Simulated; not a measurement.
Ag$_{2}$O:
```cif
data_Ag4O2
_chemical_formula_sum 'Ag4 O2'
_space_group_name_H-M_alt 'P 1'
_space_group_IT_number 1
_cell_length_a 4.75662
_cell_length_b 4.75662
_cell_length_c 4.75662
_cell_angle_alpha 90.000
_cell_angle_beta 90.000
_cell_angle_gamma 90.000
loop_
_space_group_symop_operation_xyz
  'x, y, z'
loop_
_atom_site_label
_atom_site_type_symbol
_atom_site_fract_x
_atom_site_fract_y
_atom_site_fract_z
_atom_site_occupancy
Ag1 Ag 0.25000 0.25000 0.75000 1
Ag2 Ag 0.25000 0.75000 0.25000 1
Ag3 Ag 0.75000 0.75000 0.75000 1
Ag4 Ag 0.75000 0.25000 0.25000 1
O1 O 0.00000 0.00000 0.00000 1
O2 O 0.50000 0.50000 0.50000 1
```

Relaxed with the unnamed program at the r²SCAN level (PAW). Indices refer to the conventional cell of Pn-3m, a = b = c = 4.7566 Å, α = β = γ = 90.00°.

### Question
Simulate the powder diffraction pattern (Ag Kα, λ = 0.560885 Å; lines above 1 %) up to 2θ = 30°.

### Answer
Simulated powder pattern, Ag Kα, λ = 0.560885 Å (kinematic, ideal powder, no thermal factors, no anomalous dispersion; the 30 strongest lines at most, above 1 %, up to 2θ = 30°):

| 2θ (°) | d (Å) | I/Imax (%) | hkl |
|---|---|---|---|
| 9.57 | 3.363 | 1.5 | (110) |
| 11.72 | 2.746 | 100 | (111) |
| 13.54 | 2.378 | 44 | (200) |
| 19.20 | 1.682 | 43 | (220) |
| 22.55 | 1.434 | 46 | (311) |
| 23.57 | 1.373 | 12 | (222) |
| 27.28 | 1.189 | 6.9 | (400) |
| 29.78 | 1.091 | 18 | (331) |

Symmetry was held in the r²SCAN relaxation. The run is not spin-polarised.

Potentials: the later of the program's two PAW sets.
